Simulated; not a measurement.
Question: Each is relaxed and computed with DFT-r²SCAN with PAW potentials. Which is the only metal?
(A) Rb2LiScF6, Fm-3m (Rb on 8c, Li on 4b, Sc on 4a, F on 24e)
(B) ScB12, Fm-3m (Sc on 4a, B on 48i)
(C) K2LiScF6, Fm-3m (K on 8c, Li on 4b, Sc on 4a, F on 24e)
(D) BiB, zinc blende

Answer: B, ScB12, Fm-3m (Sc on 4a, B on 48i). ScB12: metal; K2LiScF6: gap 7.67 eV (direct); Rb2LiScF6: gap 7.58 eV (direct); BiB: gap 0.39 eV (direct). Constructed cells (a structure type filled with these elements, in neither database checked): BiB, zinc blende. Standing as an ambient phase not checked: ScB12, Fm-3m (Sc on 4a, B on 48i); K2LiScF6, Fm-3m (K on 8c, Li on 4b, Sc on 4a, F on 24e); Rb2LiScF6, Fm-3m (Rb on 8c, Li on 4b, Sc on 4a, F on 24e). All cells were relaxed under the symmetry of their starts (and spin orders); stability against distortions was not tested throughout. Rows with no word on spin ran without spin polarisation. Spin–orbit coupling is left out wherever it is not named.

Potentials: the later of the program's two PAW sets.
